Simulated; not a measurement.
**Property card for two-dimensional YGe2P4**

YGe2P4:
```
CELL_PARAMETERS angstrom
      3.76843     0.00000     0.00000
     -1.88422     3.26356     0.00000
      0.00000     0.00000    46.00000
ATOMIC_POSITIONS crystal
  P  0.33333 0.66667 0.39101
  Ge 0.66667 0.33333 0.41329
  P  0.66667 0.33333 0.46343
  Y  0.00000 0.00000 0.50000
  P  0.33333 0.66667 0.53657
  Ge 0.33333 0.66667 0.58671
  P  0.66667 0.33333 0.60899
```
The layer is periodic in x and y and isolated along z.

Method: PBE (plane waves, PAW). Lattice and atoms are relaxed at this level; other levels are named.

**Structure**

- In-plane lattice: a = 3.768 Å
- Distance between the outermost nuclei: 10.03 Å

**Electronic structure**

- Electronic character = metallic
- Work function = 5.45 eV
- Gap with spin–orbit coupling = none

**Phonons**

- Highest zone-centre frequency = 50.8 meV
- Dynamical stability at Γ = no clearly imaginary mode

Space group P-3m1 (MA2Z4 (octahedral core, outer Z over the far inner Z)-type). The layer was typed in or built on a layer type; whether it exists free-standing was not checked. The PBE relaxation kept the symmetry of its start. The workflow began spin-polarised and lost its moments. The results are for the non-magnetic state. The cell computed holds one Y atom, so antiferromagnetic order between Y atoms was not within reach. As this level gives no gap, phonon frequencies hold no LO–TO term and depend on the k-mesh and smearing (Fermi–Dirac, 0.1 eV here). Scalar-relativistic: spin–orbit coupling is off unless named, which matters more the heavier the elements.

Potentials: the later of the program's two PAW sets.
